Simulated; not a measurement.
Ca₃SnO:
```xyz
5
Lattice="4.8174 0.0000 0.0000 0.0000 4.8174 0.0000 0.0000 0.0000 4.8174" Properties=species:S:1:pos:R:3 pbc="T T T"
Ca     2.4087     0.0000     2.4087
Ca     0.0000     2.4087     2.4087
Ca     2.4087     2.4087     0.0000
Sn     0.0000     0.0000     0.0000
O      2.4087     2.4087     2.4087
```

Relaxed with r²SCAN. Special points in fractions of this cell's reciprocal vectors: Γ (0.000, 0.000, 0.000); X (0.000, 0.500, 0.000); M (0.500, 0.500, 0.000); R (0.500, 0.500, 0.500).

### Question
List the band energies nearest the valence-band maximum at these points for the unnamed program at the r²SCAN level (PAW).

### Answer
In eV from the valence-band maximum; about four levels below and three above (degenerate sets whole), none deeper than 8.9 eV; points with the same levels are listed once.

| k | below | above |
|---|---|---|
| Γ | -4.41 -4.41 -4.41 0.00 0.00 0.00 | 0.14 0.14 1.03 1.03 1.03 |
| X | -4.51 -4.51 -3.34 -0.92 -0.92 | 1.24 1.54 2.69 |
| M | -4.63 -2.41 -2.41 -1.07 | 1.85 2.34 2.34 |
| R | -5.57 -5.57 -5.57 -1.76 -1.76 -1.76 | 1.28 1.28 1.28 |

Space group Pm-3m (anti-perovskite). The workflow started from a Materials Project entry (that database holds measured and hypothetical structures alike); the Crystallography Open Database files this formula in space group No. 221, but the cells were not matched. Whether it is the stable phase at ambient conditions was not checked. Symmetry was held in the r²SCAN relaxation; its stability against distortions is not shown here. Scalar-relativistic: spin–orbit coupling is off unless named, which matters more the heavier the elements.

Potentials: the later of the program's two PAW sets.
